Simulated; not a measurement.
Problem. CeN (rock salt, space group No. 225) is relaxed with PBE in a plane-wave PAW code. What lattice parameters of the conventional cell result?

Solution. a = 5.049 Å.

Problem. Is it a metal or does it have a gap at this level?

Solution. No gap at this level.

Space group Fm-3m (rock salt). The workflow started from a Materials Project entry (that database holds measured and hypothetical structures alike); the Crystallography Open Database files this formula in space group No. 225, but the cells were not matched. Its standing as an ambient phase is unchecked. The cell was relaxed with PBE under the symmetry of its start; whether a distortion lowers the energy is not shown. The workflow began spin-polarised and lost its moments. The 4f shell is in the valence. No Hubbard U is applied. Scalar-relativistic: spin–orbit coupling is off unless named, which matters more the heavier the elements.

Potentials: the later of the program's two PAW sets.
